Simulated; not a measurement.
Cs2O:
```cif
data_Cs6O3
_chemical_formula_sum 'Cs6 O3'
_space_group_name_H-M_alt 'R-3m :H'
_space_group_IT_number 166
_space_group_name_Hall '-R 3 2"'
_cell_length_a 4.11001
_cell_length_b 4.11001
_cell_length_c 20.78043
_cell_angle_alpha 90.000
_cell_angle_beta 90.000
_cell_angle_gamma 120.000
loop_
_atom_site_label
_atom_site_type_symbol
_atom_site_symmetry_multiplicity
_atom_site_Wyckoff_symbol
_atom_site_fract_x
_atom_site_fract_y
_atom_site_fract_z
_atom_site_occupancy
Cs1 Cs 6 c 0.00000 0.00000 0.26076 1
O1 O 3 a 0.00000 0.00000 0.00000 1
```
(The calculation used a cell of 3 atoms; values per cell refer to that cell.)

This is the PBEsol-relaxed structure.

Problem. All from the unnamed program at the PBEsol level (PAW), unless another level is named. Give the Born charges (a third of the trace).

Solution. Cs +1.25, O -2.49 e.

Problem. Give the Bader charges.

Solution. Cs +0.67, O -1.35 e.

Its axis ratio c/a = 5.06 departs by over 6 % from that of the usual cell of this phase: another minimum, or an error of the functional. The PBEsol relaxation kept the symmetry of its start; whether a distortion lowers the energy is not shown. Scalar-relativistic: spin–orbit coupling is off unless named, which matters more the heavier the elements.

Potentials: the later of the program's two PAW sets.
